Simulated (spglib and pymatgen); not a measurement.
Film: Te2Pd, P-3m1 (No. 164), a = b = 4.0701 Å, c = 5.2331 Å, α = β = 90.00°, γ = 120.00°.

Substrate: Ge, Fd-3m, origin choice 1 (No. 227), a = b = c = 5.6749 Å, α = β = γ = 90.00°; face (111).

Q: Find a small coincidence cell for low-index faces of Te2Pd on Ge (111), and its misfit.

A: This is not unique; one that fits is lattice matching after Zur and McGill, cells up to 250 Å², about 3 % in length and 1 % in angle, strain as put on the film; geometry alone, chemistry at the interface ignored.

```
film face  film meshes  substrate meshes  area (Å²)  side 1 (Å)  side 2 (Å)  angle (°)  strain 1 (%)  strain 2 (%)
---------  -----------  ----------------  ---------  ----------  ----------  ---------  ------------  ------------
(001)                1                 1       13.9        4.01        4.01       60.0          -1.4          -1.4
(100)                4                 6       83.7        4.01       20.85       90.0          -1.4          -0.4
(110)                3                 8      111.6        6.95       16.05       90.0          -1.4          +2.2
(012)                4                10      139.4        4.01       34.75       90.0          -1.4          -1.0
```

Ge: The structure is the DFT-relaxed one (GGA, GGA+U or r2SCAN) of Materials Project entry mp-32.

The structure is the DFT-relaxed one (GGA, GGA+U or r2SCAN) of Materials Project entry mp-782. Worked out with spglib and pymatgen to 0.01 Å.
